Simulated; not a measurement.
Relaxed-ion elastic tensor of B2CO in space group P-4m2 (No. 115; B on 2g, C on 1a, O on 1c) in GPa (Voigt order), PBEsol in a plane-wave PAW code; density 3.23 g/cm³, 6.38 Å³ per atom.

```tsv
	1	2	3	4	5	6
1	711	44.2	145	0.0	0.0	0.0
2	44.2	711	145	0.0	0.0	0.0
3	145	145	564	0.0	0.0	0.0
4	0.0	0.0	0.0	188	0.0	0.0
5	0.0	0.0	0.0	0.0	188	0.0
6	0.0	0.0	0.0	0.0	0.0	247
```

Is the crystal mechanically stable?

Yes: the smallest eigenvalue of C is 188 GPa.

Work out the Voigt, Reuss and Hill averages.

K_V = 295, K_R = 295, K_H = 295; G_V = 234, G_R = 224, G_H = 229 GPa.

Give Young's modulus, Poisson's ratio, Pugh's ratio and the universal anisotropy index.

E = 9KG/(3K + G) = 546 GPa; ν = 0.19; K/G = 1.29 (brittle by the Pugh limit of 1.75); A_U = 5G_V/G_R + K_V/K_R − 6 = 0.24.

Estimate the sound speeds and the Debye temperature.

v_l = √((K + 4G/3)/ρ) = 13600 m/s, v_t = √(G/ρ) = 8430 m/s, mean 9300 m/s; Θ = (h/k)(3n/4πV)^(1/3) v_m = 1490 K.

How much does each axis shrink under pressure?

Linear compressibilities β_i = Σ_j S_ij (j = 1 to 3): x 1.1, y 1.1, z 1.2 per TPa.

The start of the workflow was typed in or built on a structure type; neither database checked (COD, Materials Project) lists it. Whether it is the stable phase at ambient conditions was not checked. The PBEsol relaxation kept the symmetry of its start; whether a distortion lowers the energy is not shown.

Potentials: the earlier of the program's two PAW sets. The files were generated under PBE; for other functionals the program regenerates the frozen cores, and for LDA and PBEsol the local potential too.
